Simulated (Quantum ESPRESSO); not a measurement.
**TlI: field gradients at the nuclei**

```xyz
4
Lattice="2.3377 -6.5441 0.0000 2.3377 6.5441 0.0000 0.0000 0.0000 5.2437" Properties=species:S:1:pos:R:3 pbc="T T T"
Tl     2.3377     1.4195     3.9327
Tl     2.3377    -1.4195     1.3109
I      2.3377     4.7640     3.9327
I      2.3377    -4.7640     1.3109
```
The geometry is a computed Materials Project entry, not a measured one. It is TlI in Cmcm; whether this form has been observed was not checked. Stability against distortions was not tested.

Computed: field gradients by PBE PAW (JTH datasets; density from pw.x of a modified build of Quantum ESPRESSO, gradients reconstructed from it by a script), 20 Ha, k-mesh 5×5×4 through Γ.

| site | site symmetry | Vzz (a.u.) | η_Q | ∣C_Q∣ (MHz) |
|---|---|---|---|---|
| Tl (atoms 1, 2) | m2m | 0.266 | 0.55 | – |
| I (atoms 3, 4) | m2m | 0.197 | 0.14 | 32.3 (¹²⁷I) |

Quadrupole moments taken as inputs (sizes, barn, from the tables of PySCF and pymatgen): ¹²⁷I 0.696.

Principal values are ordered |Vxx| ≤ |Vyy| ≤ |Vzz|, η = (Vxx − Vyy)/Vzz, and C_Q = eQVzz/h is given by its size. Cores are frozen. Tl, I had no test against all-electron runs. Spin–orbit coupling is left out, a limit on Tl, I.
